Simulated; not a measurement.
W2C in space group P-3m1 (No. 164; C on 1a, W on 2d) is relaxed with LDA (plane waves, PAW). What lattice parameters of the conventional cell result?

a = 3.020 Å, c = 4.614 Å.

Give the free coordinates with the occupied sites.

In one choice of origin and axes:

```csv
atom,site,symmetry,x,y,z
C,1a,-3m.,0.0000,0.0000,0.0000
W,2d,3m.,0.3333,0.6667,0.2541
```

Is it a metal or does it have a gap at this level?

No gap at this level.

Symmetry was held in the LDA relaxation; of distortions, only those at the zone centre were tested. The run is not spin-polarised. Scalar-relativistic: spin–orbit coupling is off unless named, which matters more the heavier the elements.

Potentials: the later of the program's two PAW sets.
